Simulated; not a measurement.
Formation energies at 0 K from PBE in a plane-wave PAW code, against the elements in the same set-up, with no fitted corrections:

```csv
phase,ΔH_f (eV/atom)
"Ni3Se4, Fd-3m (Ni on 8a, Ni on 16d, Se on 32e)",-0.306
"NiSe2, Pa-3 (Ni on 4b, Se on 8c)",-0.231
"NiSe, R3m (Ni on 9b, Se on 9b)",-0.283
"Ni3Se2, R32 (Ni on 9d, Se on 6c)",-0.262
```

Problem. Is Ni3Se2, R32 (Ni on 9d, Se on 6c) stable against these phases and the elements?

Solution. The lowest competing mixture is 0.80 NiSe + 0.20 Ni (fractions of atoms) at -0.227 eV/atom, so it lies 35 meV/atom below it and is stable within this set. The full set behind this holds at least three quarters of the ordered compounds of these elements in the selection from the Crystallography Open Database that was checked; others could change the result.

Standing as an ambient phase not checked: Ni3Se2, R32 (Ni on 9d, Se on 6c); Ni3Se4, Fd-3m (Ni on 8a, Ni on 16d, Se on 32e); NiSe2, Pa-3 (Ni on 4b, Se on 8c); NiSe, R3m (Ni on 9b, Se on 9b). Began spin-polarised and lost the moments: NiSe2, Pa-3 (Ni on 4b, Se on 8c). All cells were relaxed under the symmetry of their starts (and spin orders); stability against distortions was not tested throughout. Rows with no word on spin ran without spin polarisation. Spin–orbit coupling is left out wherever it is not named.

Potentials: the earlier of the program's two PAW sets.

Formation energies count from the lowest solids of the elements computed at the same level, not from gases.
